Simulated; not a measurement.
# fluorite-structured GdTe2

Method: PBE, scalar-relativistic; collinear spin; PAW, 420 eV, Γ-centred 8×8×8 mesh, 0.05 eV Gaussian smearing; PAW files: the program's generated set soft_2.

```yaml
crystal:
  lattice:
    - [0.00000, 3.72593, 3.72593]
    - [3.72593, 0.00000, 3.72593]
    - [3.72593, 3.72593, 0.00000]
  atoms:
    - { symbol: Gd, position: [0.00000, 0.00000, 0.00000] }
    - { symbol: Te, position: [0.25000, 0.25000, 0.25000] }
    - { symbol: Te, position: [0.75000, 0.75000, 0.75000] }
```

The start was a prototype's sites filled with these elements, not a measured cell.

Magnetic state: ferromagnetic, site spin moments Gd 6.93 μB.

The run above is the reference. The same cell was run again with other input settings; several of them aren't fit for production, so the rows show the settings' effect and aren't properties of the material.

```tsv
keys changed	outcome	ΔE (meV/atom)	P (GPa)	gap on the mesh (eV)	cell moment (μB)	largest force component (eV/Å)	SCF iterations	rough core-seconds	new warnings
none (reference)	converged	0.0	0.0	metal	6.88	0.000	–	–	–
hamiltonian.xc: "pbe" → "pbesol"; scf.initial_density.chi_scale: 0.0	converged	–	-2.3	metal	6.90	0.000	11	30	–
kpoints.mp_grid.grid: [8, 8, 8] → [4, 4, 4]; hamiltonian.xc: "pbe" → "r2scan"	converged	–	-0.2	metal	6.28	0.000	16	26	cutoff below recommended; stability check not made
accuracy: "medium"; scf.initial_density.chi_scale: 0.3; scf.convergence.dr2_threshold: 1e-09	converged	0.0	0.0	metal	6.88	0.000	17	50	stress scf threshold loose
accuracy: "high"	converged	0.0	0.0	metal	6.88	0.000	14	40	–
```

ΔE is the energy with the smearing extrapolated to zero. It is left out where the change alters the Hamiltonian or the spin treatment. The varied runs start from atomic densities (corrected by the program's trained start where that serves), with the default search for lower states unless a row changes it, while the reference went on from a saved state, so a magnet may end in another state whatever the setting.

Question: What happens with these changes: hamiltonian.hubbard: {"sites": [{"species": "Gd", "l": "f", "u_eff": 2.0}], "double_counting": "amf"}; scf.mixing.algorithm: "broyden"; scf.mixing.beta: 0.7?

Answer: outcome converged, P (GPa) 0.0, gap on the mesh (eV) metal, cell moment (μB) 6.88, largest force component (eV/Å) 0.000, SCF iterations 22, rough core-seconds 80, new warnings filled band counts differ across k points; stability check not made.

Question: What happens with these changes: scf.occupations.width: 0.05 → null; scf.occupations.method: "gaussian" → "tetrahedron"?

Answer: outcome converged, ΔE (meV/atom) -3.6, P (GPa) 0.0, gap on the mesh (eV) metal, cell moment (μB) 6.66, largest force component (eV/Å) 0.000, SCF iterations 20, rough core-seconds 50, new warnings band table not solved further; stability check not made; tetrahedron derivatives may miss energy slope.

Around-mean-field double counting counts from each spin's mean occupation, so it hardly shifts a half-filled, fully polarised shell: those rows don't show that a U is idle.

2 further runs (cut off, refused for memory, with changed atoms or starts, or in doubt) are left out.

Of the reference: Without a U the 4f levels of Gd lie too near the Fermi level, so their share of the states there, and what hangs on it, is overstated. No spin–orbit coupling, a notable omission for heavy elements. Site moments are of spin, integrated over atomic spheres.
